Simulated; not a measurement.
**How far is this Ti5C from the hull?**

All numbers below come from DFT PBE, scalar-relativistic, plane waves, PAW. All cells share a 420 eV cutoff and Γ-centred k meshes spaced at most about 0.3 Å⁻¹ (about 0.25 or finer for metals, 2π included). No spin polarisation.

Energies over the elements count from the elements' standard structures at the same level, with no fitted energy shifts.

All energies are static (0 K, no zero-point motion). The reference form of C is held partly by dispersion forces, which this level lacks.

The competitors are the elements and 4 reference phases of this chemical system (from databases or known types: Ti2C, Ti3C2, Ti8C5, TiC), relaxed at the same level; other known phases may be missing.

The candidate was reached from: Mg5Sn type (P-62m).

```cif
data_structure
_symmetry_space_group_name_H-M 'P 1'
_symmetry_Int_Tables_number 1
_cell_length_a 5.4229
_cell_length_b 5.4229
_cell_length_c 3.5343
_cell_angle_alpha 90.000
_cell_angle_beta 90.000
_cell_angle_gamma 120.000
_cell_volume 90.01
loop_
_atom_site_label
_atom_site_type_symbol
_atom_site_fract_x
_atom_site_fract_y
_atom_site_fract_z
_atom_site_occupancy
Ti1 Ti 0.00000 0.27670 0.00000 1
Ti2 Ti 0.72330 0.72330 0.00000 1
Ti3 Ti 0.27670 0.00000 0.00000 1
Ti4 Ti 0.66667 0.33333 0.50000 1
Ti5 Ti 0.33333 0.66667 0.50000 1
C1 C 0.00000 0.00000 0.50000 1
```

The lowest competing mixture at this composition:

```csv
phase,space group,source,share of atoms,ΔE_f (eV/atom)
Ti,-,element,0.5000,-0.0055
Ti2C,Fd-3m (No. 227),Materials Project,0.5000,-0.664
```

The lowest database cell of Ti (-0.0055) lies slightly below the reference, hence the non-zero entry.

Problem. What are the hull's energy here, the candidate's formation energy and its margin?

Solution. The hull lies at -0.335 eV/atom, the weighted sum of the last column. The candidate has 0.315 eV/atom, which is 0.65 eV/atom above it. The candidate matches no cell in the subsets of the Crystallography Open Database and the Materials Project at hand. The margin is far too high for a likely synthesis.
